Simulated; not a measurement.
# Relaxing an invented ZrHg3 structure

All numbers below come from DFT PBE, scalar-relativistic, plane waves, PAW. Cutoff 420 eV, Gaussian smearing, Γ-centred meshes. Cell and atoms relax first on a coarse mesh, the cell is then made exact in the group found at 0.06 to 0.08 Å, and last on a converged mesh; the steps can't lower the symmetry of their start. No spin polarisation.

The guess for ZrHg3 was made by a generator: species swapped into a database cell of La3Mg (P6_3/mmc, No. 194), with Hg on the La sites and Zr on the Mg sites. Lengths were set from tabulated atomic sizes, so they are only a guess.

```cif
data_structure
_symmetry_space_group_name_H-M 'P6_3/mmc'
_symmetry_Int_Tables_number 194
_cell_length_a 7.0791
_cell_length_b 7.0791
_cell_length_c 5.5226
_cell_angle_alpha 90.000
_cell_angle_beta 90.000
_cell_angle_gamma 120.000
_cell_volume 239.68
loop_
_atom_site_label
_atom_site_type_symbol
_atom_site_symmetry_multiplicity
_atom_site_Wyckoff_symbol
_atom_site_fract_x
_atom_site_fract_y
_atom_site_fract_z
_atom_site_occupancy
Zr1 Zr 2 d 0.66667 0.33333 0.25000 1
Hg1 Hg 6 h 0.17746 0.35493 0.25000 1
```

The zero of energy is the elements' standard structures at the same level; no fitted shifts are applied. The references include crystalline Hg.

Q: What does it relax into?

A: The symmetry stays P6_3/mmc (No. 194). The end has the Ni3Sn (D0_19) type. The volume per atom shrinks by 27.2 %, from 30.0 to 21.8 Å³. The shortest distance goes from 3.31 Å (Hg–Hg) to 3.05 Å (Zr–Hg). Conventional cell: a = 6.431 Å, c = 4.873 Å. Around Zr lie 12 Hg at 3.05–3.22 Å; Hg has 4 Zr at 3.05–3.22 Å and 8 Hg at 3.08–3.26 Å.

```xyz
8
Lattice="6.4305 0.0000 0.0000 -3.2153 5.5690 0.0000 0.0000 0.0000 4.8726" Properties=species:S:1:pos:R:3 pbc="T T T"
Zr    3.2153    1.8563    1.2182
Zr    0.0000    3.7127    3.6545
Hg    0.0000    1.8839    1.2182
Hg   -1.5838    4.6271    1.2182
Hg    1.5838    4.6271    1.2182
Hg    1.6315    0.9420    3.6545
Hg    4.7990    0.9420    3.6545
Hg    3.2153    3.6851    3.6545
```

Q: Give its energy and gap.

A: The energy over the elements is −0.07 eV/atom and the gap on the 6×6×6 mesh of the 8-atom cell is 0 eV (a metal).

Whether it is stable depends on the other phases of the system, which aren't compared here.

The last run used Gaussian smearing of 0.10 eV. These runs have no spin–orbit coupling, which can matter for Hg. A structure relaxed within its symmetry needn't be a true minimum.

Wall times with 8 atoms in the input, where recorded: PBE single point, 61 s; PBE cell relaxation (2 runs), 67 s to 2.7 min each. They ran on one thread of Intel Xeon Platinum 8259CL (Skylake/Cascade Lake). Launch command: `dft run input.yaml --threads 1 --pin off --max-ram 2560MiB --backend cpu --events-out ev --progress --plain --runs-dir out`. This isn't a like-for-like benchmark. The hosts were shared, and the program was a development build.
